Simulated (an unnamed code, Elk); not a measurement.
# Core holes on Si in elemental Si

```xyz
8
Lattice="5.4709 0.0000 0.0000 0.0000 5.4709 0.0000 0.0000 0.0000 5.4709" Properties=species:S:1:pos:R:3 pbc="T T T"
Si    4.7871    2.0516    2.0516
Si    2.0516    4.7871    2.0516
Si    2.0516    2.0516    4.7871
Si    4.7871    4.7871    4.7871
Si    0.6839    0.6839    0.6839
Si    3.4193    3.4193    0.6839
Si    3.4193    0.6839    3.4193
Si    0.6839    3.4193    3.4193
```

The cell is held at a set volume and isn't relaxed, so it needn't be at zero pressure.

Computed with Elk 11.2.3 (with local patches); functional LDA, scalar-relativistic. Settings: a Γ-centred 4×4×4 k mesh, Fermi–Dirac smearing of 0.027 eV, R·Kmax = 7, lmax = 8, sphere radii Si 2.12 bohr, no spin polarisation. Methods: all-electron APW+lo with Dirac cores.

Elk's basis wasn't converged run by run; on seven test crystals its gaps without spin–orbit coupling lay within 0.04 eV of a second all-electron code.

Part or all of an electron is taken from a core state of atom 1 (Si) and put into the lowest empty bands, so the cell stays neutral. The hole repeats at 5.5 Å and is shared by both spins, which makes its energy higher than that of a spin-polarised hole, most of all for deep s shells.

| hole | ground-state level below the valence top (eV) | ΔE per electron (eV) | level below the new Fermi level (eV) | valence charge drawn into the sphere (e) |
| --- | --- | --- | --- | --- |
| 0.25 in 1s | 1772.32 | 1790.59 | 1808.46 | 0.234 |
| 0.50 in 1s | 1772.32 | 1808.45 | 1844.23 | 0.480 |
| 1.00 in 1s | 1772.32 | 1843.89 | 1914.21 | ? |

Give the missing entry: row "1.00 in 1s", column "valence charge drawn into the sphere (e)".

1.015.

What does the unnamed code give on PAW files with a hole dataset, in the same cell and mesh (cutoff 420 eV, files made under PBE, valence without spin)?

1s 1828.96 eV. The two programs treat the hole's spin and the core's relativity in different ways, so their absolute values needn't agree.

Replace the atom by P (the equivalent core). How alike is the screening?

The sphere gains 1.043 e over the ground state, against 1.015 e of valence charge with the whole hole.

The p density of states in the atom's sphere (states/eV, from each run's Fermi level), which dipole absorption from the hole's shell reaches:

```
E (eV)  ground state  whole hole    Z+1
  -1.0         0.104       0.002  0.003
  -0.5         0.027       0.021  0.021
   0.0         0.001       0.122  0.113
   0.5         0.007       0.235  0.203
   1.0         0.027       0.169  0.168
   1.5         0.101       0.162  0.166
   2.0         0.149       0.221  0.215
   2.5         0.112       0.298  0.302
   3.0         0.170       0.224  0.237
   3.5         0.219       0.163  0.164
   4.0         0.172       0.158  0.162
   4.5         0.128       0.108  0.119
   5.0         0.125       0.125  0.124
   5.5         0.142       0.195  0.188
   6.0         0.127       0.202  0.211
   6.5         0.163       0.112  0.125
   7.0         0.204       0.061  0.065
   7.5         0.152       0.074  0.073
   8.0         0.102       0.153  0.142
   8.5         0.078       0.191  0.194
   9.0         0.129       0.115  0.124
   9.5         0.174       0.076  0.080
```

Wall time with 8 atoms in the input: unnamed code, 1.9 s, on 2 threads of Intel Xeon 6975P-C (Granite Rapids). The hosts were shared, and the unnamed code was a development build.
